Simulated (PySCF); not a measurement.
**ClSi⁺ cation (charge +1, singlet; connectivity [Si]Cl): properties at several levels of theory**

**Molecular properties.** Highest occupied level: -16.00 eV (B3LYP/def2-TZVPD, PySCF) [1]. Highest occupied level: -18.80 eV (HF/def2-TZVPD, PySCF) [1]. Highest occupied level: -15.04 eV (PBE/def2-TZVPD, PySCF) [1]. Mean static polarisability: 32.0 bohr³ (B3LYP/def2-TZVPD, PySCF) [1]. Mean static polarisability: 31.4 bohr³ (HF/def2-TZVPD, PySCF) [1]. Mean static polarisability: 32.4 bohr³ (PBE/def2-TZVPD, PySCF) [1]. Orbital gap: 6.17 eV (B3LYP/def2-TZVPD, PySCF) [1]. Orbital gap: 12.56 eV (HF/def2-TZVPD, PySCF) [1]. Orbital gap: 4.54 eV (PBE/def2-TZVPD, PySCF) [1].

[1] gas phase, geometry PBE-D3(BJ)/def2-TZVPD.

Each value carries the errors of the level beside it; levels differ from row to row.
